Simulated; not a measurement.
In plane-wave PAW PBEsol, C in the hexagonal phase (P6_222; C on 3c) relaxes to a = 2.592 Å, c = 2.783 Å.

The Kohn–Sham gap is 1.77 eV (indirect). The valence maximum lies at A and the conduction minimum at M (3 equivalent valleys). HSE06 on the same cell gives 2.89 eV. Electrons at the band edge weigh 0.24, 0.35, 0.41 mₑ (principal values). The hole mass is 0.50 mₑ (isotropic).

An equation-of-state fit gives a bulk modulus of 447 GPa. The relaxed-ion elastic constants in GPa are C11 = 1200, C12 = 87.7, C13 = 71.0, C33 = 1170, C44 = 554. The elastic constants imply a Debye temperature near 2270 K. Perturbation theory gives ε∞ = 8.26 (xx = yy), 8.73 (zz). The phonon dispersion is stable (no imaginary branch). The highest mode at Γ lies at 1131 cm⁻¹.

The start of the workflow was typed in or built on a structure type; neither database checked (COD, Materials Project) lists it. It is not the phase usual at ambient conditions (space group No. 194, 227). The cell was relaxed with PBEsol under the symmetry of its start.

Potentials: the earlier of the program's two PAW sets. The files were generated under PBE; for other functionals the program regenerates the frozen cores, and for LDA and PBEsol the local potential too.
